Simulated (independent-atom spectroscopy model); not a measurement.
Calculated for a thin film: kinematic factor at the mean atomic weight, Rutherford cross section in the laboratory frame with L'Ecuyer screening, area = atoms × cross section. Energy loss, isotope splitting and nuclear resonances are left out, resolution is ideal, and atoms about as light as the ion give no peak. Conditions: 0.1 MeV ¹H ions, scattering angle 120°.

Question: Which composition gives this spectrum?

```tsv
energy (keV)	relative intensity
92.7	24.6
97.3	100.0
98.5	82.3
```

In this model the signal per atom, relative to the largest, is 0.0748 for the peak at 92.7, 0.405 for the peak at 97.3, 1.00 for the peak at 98.5.

A. CaCdAu
B. Ca₄Cd₃Au₅
C. Ca₄Cd₃Au
D. CaCd₂Au₄

Answer: C. Assignments: 92.7 Ca, 97.3 Cd, 98.5 Au. Intensity over signal per atom gives Ca 24.6/0.0748 ≈ 330, Cd 100.0/0.405 ≈ 250, Au 82.3/1.00 ≈ 82, in the ratio 4 : 3 : 1.
